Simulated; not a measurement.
A starting guess for Mo:

```
CELL_PARAMETERS angstrom
     -1.57500     1.57500     1.57500
      1.57500    -1.57500     1.57500
      1.57500     1.57500    -1.57500
ATOMIC_POSITIONS crystal
  Mo 0.00000 0.00000 0.00000
```

Problem. What pressure does PBE (plane waves, PAW) find here?

Solution. 3.0 GPa.

Problem. Cell and atoms are relaxed under the start's symmetry. What changes?

Solution. The volume grows by 1.1 % and the energy changes by -2 meV/atom; space group Im-3m. Structure at the end of this first relaxation, on a 15×15×15 k-mesh:
```
CELL_PARAMETERS angstrom
     -1.58086     1.58086     1.58086
      1.58086    -1.58086     1.58086
      1.58086     1.58086    -1.58086
ATOMIC_POSITIONS crystal
  Mo 0.00000 0.00000 0.00000
```

Symmetry was held in the PBE relaxation. The run is not spin-polarised.

Potentials: the later of the program's two PAW sets.
